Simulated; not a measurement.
## Does relaxation matter for the field gradients of MoS2 with Si replacing Mo?

Start: a supercell of MoS2 (space group P6_3/mmc) built from a COD entry, with all atoms left at the host's positions.

Space group P-6m2 (No. 187); a = 9.5070, c = 12.3240 Å, γ = 120.00°.

```csv
site,Wyckoff,site symmetry,x,y,z
Si,1a,-6m2,0.0000,0.0000,0.0000
Mo2,6l,m..,0.0000,0.3333,0.0000
Mo6,1c,-6m2,0.3333,0.6667,0.0000
Mo8,1e,-6m2,0.6667,0.3333,0.0000
Mo10,3k,mm2,0.1111,0.8889,0.5000
Mo12,3k,mm2,0.1111,0.5556,0.5000
Mo14,3k,mm2,0.4444,0.2222,0.5000
S19,2g,3m.,0.0000,0.0000,0.3730
S20,12o,1,0.0000,0.3333,0.3730
S24,2h,3m.,0.3333,0.6667,0.3730
S26,2i,3m.,0.6667,0.3333,0.3730
S28,6n,.m.,0.1111,0.8889,0.8730
S30,6n,.m.,0.1111,0.5556,0.8730
S32,6n,.m.,0.4444,0.2222,0.8730
```

One atom of each set is listed.

Computed with an electronic-structure code: DFT, PBE, plane waves and PAW, scalar-relativistic, 420 eV cutoff, Γ-centred 3×3×2 k-points, Fermi–Dirac smearing 0.01 eV.

The largest force at the start is 0.97 eV/Å. Relaxing the ions at fixed cell moves them by 0.079 Å at most (atom 46, S) and 0.036 Å rms.

| site | moved (Å) | first shell before | first shell after | V_zz before (10²¹ V/m²) | η before |
| --- | --- | --- | --- | --- | --- |
| Si | 0.000 | 6 S at 2.41 Å | 6 S at 2.34 Å | -1.53 | 0.00 |
| Mo2 | 0.068 | 6 S at 2.41 Å | 6 S at 2.39–2.42 Å | -9.40 | 0.21 |
| Mo6 | 0.000 | 6 S at 2.41 Å | 6 S at 2.41 Å | -7.12 | 0.00 |
| Mo8 | 0.000 | 6 S at 2.41 Å | 6 S at 2.41 Å | -8.29 | 0.00 |
| Mo14 | 0.001 | 6 S at 2.41 Å | 6 S at 2.41 Å | -7.40 | 0.01 |
| S19 | 0.004 | 3 Mo at 2.41 Å | 3 Mo at 2.40 Å | -5.32 | 0.00 |
| S26 | 0.004 | 3 Mo at 2.41 Å | 3 Mo at 2.41 Å | -5.14 | 0.00 |
| S28 | 0.079 | 2 Mo at 2.41 Å, 1 Si at 2.41 Å | 1 Si at 2.34 Å, 2 Mo at 2.42 Å | -3.51 | 0.02 |
| S30 | 0.030 | 3 Mo at 2.41 Å | 3 Mo at 2.39–2.41 Å | -4.74 | 0.03 |
| S32 | 0.007 | 3 Mo at 2.41 Å | 3 Mo at 2.40–2.41 Å | -5.41 | 0.08 |

(1) What are V_zz and η after the relaxation?

## Answers

(1) 

```csv
site,V_zz after,η after,change of V_zz
Si,-1.84,0.00,-0.31
Mo2,-9.67,0.48,-0.27
Mo6,-6.40,0.00,+0.72
Mo8,-7.95,0.00,+0.34
Mo14,-7.51,0.01,-0.11
S19,-5.41,0.00,-0.09
S26,-5.22,0.00,-0.08
S28,-5.54,0.05,-2.03
S30,-4.65,0.38,+0.09
S32,-5.67,0.04,-0.26
```

The largest change of V_zz is on S28, from -3.51 to -5.54. In per cent, |V_zz| changes by -10 to +3 on Mo, -2 to +58 on S (all sites that start above 2). Where |V_zz| stays above 0.1, η moves most on S30, from 0.03 to 0.38. The table leaves out 4 of the 14 sites, with |V_zz| up to 7.55; their tensors move by 0.08 at most along any direction. The statements above cover all sites. The host's own positions weren't relaxed first, so part of the change far from the defect can be the host's relaxation.

The run isn't spin-polarised, and a state with spin may lie lower. The defect repeats with the cell of 54 atoms, so it feels its images: sites between two images don't show the values beside a lone defect, and zeros or small values of η there can come from the images' arrangement. Mo and S carry a gradient in the pure host already, so the values there aren't the defect's effect alone. The defect cell has no gap above 0.1 eV on its mesh, so the values can hang on the smearing and the k-mesh. Without spin–orbit coupling (the program notes it for Mo) the gradients can shift by some per cent, and by up to a factor of two, as the program warns.
Before: The neighbours have not yet relaxed around the defect (largest force 0.97 eV/Å), so a real crystal will differ.
After: The relaxation keeps the site symmetry -6m2 of the start, so the impurity can't leave its site; a distortion that would localise the partly filled state isn't explored.

Cost: of two timed runs behind this (inputs of 54 atoms), the shorter took 69 s of wall time and the longer 2.3 min, on 4 threads of Intel Xeon 6975P-C (Granite Rapids). Launch command: `dft run input.yaml --threads 4 --pin off --max-ram 8192MiB --backend cpu --events-out ev --progress --plain --runs-dir out`. The machines were shared, so the times are rough. The program was a development build.
